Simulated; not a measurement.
Task: Te$_{2}$Pd in space group P-3m1 (No. 164; Te on 2d, Pd on 1a) is relaxed with the unnamed program at the PBEsol level (PAW). What lattice parameters of the conventional cell result?

Result: a = 4.041 Å, c = 5.066 Å.

Task: Give the free coordinates with the occupied sites.

Result: In one choice of origin and axes:

| atom | site | symmetry | x | y | z |
|---|---|---|---|---|---|
| Te | 2d | 3m. | 0.3333 | 0.6667 | 0.2671 |
| Pd | 1a | -3m. | 0.0000 | 0.0000 | 0.0000 |

Task: Is it a metal or does it have a gap at this level?

Result: No gap at this level.

The first step of the workflow began from a Materials Project structure, measured or hypothetical; the Crystallography Open Database files this formula in space group No. 164, but the cells were not matched. Its standing as an ambient phase is unchecked. The PBEsol relaxation kept the symmetry of its start; of distortions, only those at the zone centre were tested. No spin polarisation was allowed. Spin–orbit coupling is left out wherever it is not named.

Potentials: the later of the program's two PAW sets.
